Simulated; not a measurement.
All numbers below come from DFT PBE, scalar-relativistic, plane waves, PAW. Settings: cutoff 420 eV, Γ-centred meshes spaced at most about 0.3 Å⁻¹, and about 0.25 Å⁻¹ or finer for metals (2π included), Gaussian smearing. Spin is collinear in cells that carry moments; the others ran without spin or lost their moments.

These are static total energies at zero pressure.

Two forms of CoSi2Ni were relaxed alike.

A. (no moments)

```xyz
8
Lattice="3.1757 0.0000 0.0000 0.0000 5.2089 0.0000 0.0000 0.0000 5.7904" Properties=species:S:1:pos:R:3 pbc="T T T"
Co    1.5879    1.2770    1.1250
Co    0.0000    3.9318    4.0202
Si    0.0000    2.2438    2.4692
Si    1.5879    2.9650    5.3644
Si    0.0000    4.8801    0.4171
Si    1.5879    0.3288    3.3124
Ni    1.5879    3.8717    1.7791
Ni    0.0000    1.3372    4.6744
```

B. (parallel moments up to 0.4 μB)

```xyz
4
Lattice="2.9102 0.0000 0.0000 0.0000 3.3187 0.0000 0.0000 0.0000 4.7475" Properties=species:S:1:pos:R:3 pbc="T T T"
Si    1.4551    1.6593    3.9969
Si    0.0000    0.0000    0.7587
Ni    0.0000    0.0000    3.1420
Co    1.4551    1.6593    1.5974
```

Question: Which would you expect to be lower, and how large is the difference?

Answer: A is lower, by 71 meV/atom. A has space group Pmn2_1 (No. 31), 12.0 Å³/atom and no gap on its mesh; B has space group Pmm2 (No. 25), 11.5 Å³/atom and no gap. Their magnetic states differ too. The lower one is the more open, so pressure narrows the difference. In A, Co is surrounded by 6 Si at 2.29–2.38 Å and 4 Ni at 2.68–2.75 Å; Si on its first site has 3 Co at 2.29 Å, 3 Ni at 2.38 Å and 2 Si at 2.63 Å; Ni is surrounded by 6 Si at 2.26–2.38 Å and 4 Co at 2.68–2.75 Å; 1 more site not described. In B, Si on its first site has 2 Co at 2.35–2.40 Å, 4 Ni at 2.37 Å, 4 Si at 2.67 Å and 2 Si at 2.91 Å; Ni has 6 Si at 2.36–2.38 Å, 4 Co at 2.69 Å and 2 Ni at 2.91 Å; Co has 6 Si at 2.35–2.40 Å, 4 Ni at 2.69 Å and 2 Co at 2.91 Å; 1 more site not described. Both come from invented guesses. Shaken at random and relaxed again, A came back. Shaken at random and relaxed again, B came back. Checks on A: no imaginary mode on a 2×1×1 q mesh. Checks on B: no imaginary mode at Γ (other wave vectors untested).

The magnetic state reached may not be the lowest. Some types were kept out of the candidates beforehand, so the set may lack a known form.
